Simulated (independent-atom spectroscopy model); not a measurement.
Sr₂FeWO₆: ion backscattering

Material: Sr₂FeWO₆, density 6.406 g/cm³ (from a DFT-relaxed cell). Simulated ion backscattering from a thin film (Rutherford cross sections with L'Ecuyer screening, mean atomic weights, no energy loss or resonances); ideal resolution, and atoms about as light as the ion give no peak.

Conditions: 2 MeV ⁴He ions, scattering angle 170°.

```
energy (keV)  assignment  relative intensity  kinematic factor  cross section (b/sr)
         725           O                 6.3            0.3625                0.0741
        1504          Fe                12.4            0.7520                 0.877
        1668          Sr                53.1            0.8340                  1.88
        1834           W               100.0            0.9172                  7.09
```

Q: How do the shares of the listed intensity compare with the atomic fractions?

A: W: 58.2 % of the intensity, 10.0 % of the atoms; Sr: 30.9 % of the intensity, 20.0 % of the atoms; Fe: 7.2 % of the intensity, 10.0 % of the atoms; O: 3.7 % of the intensity, 60.0 % of the atoms. The Rutherford cross section grows roughly as Z².
